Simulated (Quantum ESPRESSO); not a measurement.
## Mo3AlN3C (input and log of a self-consistent run)

Simulated, not a measurement. The program is pw.x of Quantum ESPRESSO 7.5 (plane-wave density functional theory). The cell is made up: 8 atoms on a rocksalt lattice, with randomly drawn elements, strain and displacements, not relaxed. PseudoDojo standard norm-conserving files (v0.5 for PBE, v0.4.1 for LDA and PBEsol) set the functional; there is no spin polarisation, spin-orbit coupling or dispersion term, and the masses in the input are unused placeholders. A spin-polarised start on this cell or one of its family kept no moment above 0.05 Bohr magneton at the same smearing; a narrower smearing was not tried.

Input:

```
&control calculation='scf', pseudo_dir='./dojo.nc.sr.pbe.v0_5.standard.upf', outdir='./o', disk_io='low', tprnfor=.true., tstress=.true. /
&system ibrav=0, nat=8, ntyp=4, nbnd=42, ecutwfc=84.00895049, nosym=.true., tot_charge=0,
 occupations='smearing', smearing='fd', degauss=0.0073498644
/
&electrons conv_thr=7.350e-09, electron_maxstep=60, /
ATOMIC_SPECIES
Al 1.0 Al.upf
C 1.0 C.upf
Mo 1.0 Mo.upf
N 1.0 N.upf
CELL_PARAMETERS angstrom
4.4666 0.0 0.0
0.0 4.4666 0.0
0.0 0.0 4.5247
ATOMIC_POSITIONS angstrom
Mo -0.0311 0.1457 0.019
Mo 0.0672 2.3025 2.0714
Al 2.2159 0.1013 2.282
Mo 2.1864 2.3733 0.0752
N 2.17 -0.0217 -0.0173
C 2.2998 2.2498 2.1601
N 4.6191 0.0198 2.2998
N 4.4381 2.0752 -0.0626
K_POINTS automatic
7 7 7 1 1 1
```

The log is shortened where brackets say so; the opening notice, blank lines, dates and the lines on written files are dropped, and the path of the files is cut. It prints rydbergs, bohrs and kilobars, and counts compression as positive stress.

```
     Program PWSCF v.7.5
     Parallel version (MPI & OpenMP), running on       4 processor cores
     Number of MPI processes:                 4
     Threads/MPI process:                     1
     [start-up lines left out]
     bravais-lattice index     =            0
     lattice parameter (alat)  =       8.4407  a.u.
     unit-cell volume          =     609.1728 (a.u.)^3
     number of atoms/cell      =            8
     number of atomic types    =            4
     number of electrons       =        64.00
     number of Kohn-Sham states=           42
     kinetic-energy cutoff     =      84.0090  Ry
     charge density cutoff     =     336.0358  Ry
     scf convergence threshold =      7.3E-09
     mixing beta               =       0.7000
     number of iterations used =            8  plain     mixing
     Exchange-correlation= PBE
                           (   1   4   3   4   0   0   0)
     [axes and pseudopotential details left out]
   Cartesian axes
     site n.     atom                  positions (alat units)
         1        Mo     tau(   1) = (  -0.0069628   0.0326199   0.0042538  )
         2        Mo     tau(   2) = (   0.0150450   0.5154928   0.4637532  )
         3        Al     tau(   3) = (   0.4961044   0.0226794   0.5109031  )
         4        Mo     tau(   4) = (   0.4894998   0.5313438   0.0168361  )
         5        N      tau(   5) = (   0.4858281  -0.0048583  -0.0038732  )
         6        C      tau(   6) = (   0.5148883   0.5036941   0.4836117  )
         7        N      tau(   7) = (   1.0341423   0.0044329   0.5148883  )
         8        N      tau(   8) = (   0.9936193   0.4646039  -0.0140151  )
     number of k points=   172  Fermi-Dirac smearing, width (Ry)=  0.0073
     Number of k-points >= 100: set verbosity='high' to print them.
     Dense  grid:    63285 G-vectors     FFT dimensions: (  50,  50,  50)
     Estimated max dynamical RAM per process >     303.20 MB
     Estimated total dynamical RAM >       1.14 GB
     Initial potential from superposition of free atoms
     starting charge      63.9932, renormalised to      64.0000
     Starting wfcs are   50 randomized atomic wfcs
     total cpu time spent up to now is       19.9 secs
     per-process dynamical memory:   272.5 Mb
     Self-consistent Calculation
     iteration #  1     ecut=    84.01 Ry     beta= 0.70
     Davidson diagonalization with overlap
     ethr =  1.00E-02,  avg # of iterations =  2.1
     total cpu time spent up to now is       61.2 secs
     total energy              =    -498.32298510 Ry
     estimated scf accuracy    <       3.96323118 Ry
     iteration #  2     ecut=    84.01 Ry     beta= 0.70
     Davidson diagonalization with overlap
     ethr =  6.19E-03,  avg # of iterations =  4.8
     total cpu time spent up to now is      103.3 secs
     total energy              =    -496.69459607 Ry
     estimated scf accuracy    <      24.13882095 Ry
     iteration #  3     ecut=    84.01 Ry     beta= 0.70
     Davidson diagonalization with overlap
     ethr =  6.19E-03,  avg # of iterations =  2.9
     total cpu time spent up to now is      140.0 secs
     total energy              =    -500.46009324 Ry
     estimated scf accuracy    <       0.72159735 Ry
     iteration #  4     ecut=    84.01 Ry     beta= 0.70
     Davidson diagonalization with overlap
     ethr =  1.13E-03,  avg # of iterations =  3.0
     total cpu time spent up to now is      177.8 secs
     total energy              =    -500.54846768 Ry
     estimated scf accuracy    <       0.88484762 Ry
     iteration #  5     ecut=    84.01 Ry     beta= 0.70
     Davidson diagonalization with overlap
     ethr =  1.13E-03,  avg # of iterations =  1.0
     total cpu time spent up to now is      212.7 secs
     total energy              =    -500.58086335 Ry
     estimated scf accuracy    <       0.13068583 Ry
     [iterations 6 to 14 left out]
     iteration # 15     ecut=    84.01 Ry     beta= 0.70
     Davidson diagonalization with overlap
     ethr =  1.15E-09,  avg # of iterations =  1.8
     total cpu time spent up to now is      553.4 secs
     total energy              =    -500.57909868 Ry
     estimated scf accuracy    <       0.00000059 Ry
     iteration # 16     ecut=    84.01 Ry     beta= 0.70
     Davidson diagonalization with overlap
     ethr =  9.23E-10,  avg # of iterations =  1.0
     total cpu time spent up to now is      591.7 secs
     total energy              =    -500.57909872 Ry
     estimated scf accuracy    <       0.00000002 Ry
     iteration # 17     ecut=    84.01 Ry     beta= 0.70
     Davidson diagonalization with overlap
     ethr =  3.43E-11,  avg # of iterations =  5.0
     total cpu time spent up to now is      635.1 secs
     total energy              =    -500.57909873 Ry
     estimated scf accuracy    <          7.9E-09 Ry
     iteration # 18     ecut=    84.01 Ry     beta= 0.70
     Davidson diagonalization with overlap
     ethr =  1.23E-11,  avg # of iterations =  2.0
     total cpu time spent up to now is      671.5 secs
     total energy              =    -500.57909873 Ry
     estimated scf accuracy    <       0.00000001 Ry
     iteration # 19     ecut=    84.01 Ry     beta= 0.70
     Davidson diagonalization with overlap
     ethr =  1.23E-11,  avg # of iterations =  1.0
     total cpu time spent up to now is      709.6 secs
     End of self-consistent calculation
     Number of k-points >= 100: set verbosity='high' to print the bands.
     the Fermi energy is    16.2685 ev
!    total energy              =    -500.57909873 Ry
     estimated scf accuracy    <          4.7E-10 Ry
     smearing contrib. (-TS)   =      -0.01419155 Ry
     internal energy E=F+TS    =    -500.56490718 Ry
     The total energy is F=E-TS. E is the sum of the following terms:
     one-electron contribution =    -104.36299734 Ry
     hartree contribution      =      88.97779699 Ry
     xc contribution           =     -86.21362492 Ry
     ewald contribution        =    -398.96608192 Ry
     convergence has been achieved in  19 iterations
     Forces acting on atoms (cartesian axes, Ry/au):
     atom    1 type  3   force =     0.00899865   -0.06428226    0.01318629
     atom    2 type  3   force =    -0.00024045   -0.00316981   -0.03219992
     atom    3 type  1   force =    -0.00208417   -0.01329772    0.00581206
     atom    4 type  3   force =    -0.01567834   -0.01371822   -0.01677045
     atom    5 type  4   force =     0.01285998    0.01666598    0.00147865
     atom    6 type  2   force =     0.00270786    0.00662456    0.03508566
     atom    7 type  4   force =    -0.00573748    0.00673506    0.01076947
     atom    8 type  4   force =    -0.00082604    0.06444241   -0.01736178
     Total force =     0.112876     Total SCF correction =     0.000048
     Computing stress (Cartesian axis) and pressure
          total   stress  (Ry/bohr**3)                   (kbar)     P=     -213.57
  -0.00169702  -0.00001726   0.00011741         -249.64       -2.54       17.27
  -0.00001726  -0.00118457  -0.00001590           -2.54     -174.26       -2.34
   0.00011741  -0.00001590  -0.00147387           17.27       -2.34     -216.81
     init_run     :     12.71s CPU     13.47s WALL (       1 calls)
     electrons    :    686.36s CPU    689.70s WALL (       1 calls)
     forces       :      5.22s CPU      5.24s WALL (       1 calls)
     stress       :     12.36s CPU     12.37s WALL (       1 calls)
     [timing details left out]
     PWSCF        :  12m 3.30s CPU  12m 7.58s WALL
     JOB DONE.
```

In other units: free energy -6810.726 eV for the cell, pressure -21.36 GPa, largest force component 1.657 eV/Å. A rerun of the same cell at another strain at a cutoff of 1437 eV and k mesh 9 x 9 x 9 moved values by no more than 0.003 eV in energy, 0.16 GPa in stress and 0.018 eV/Å in force.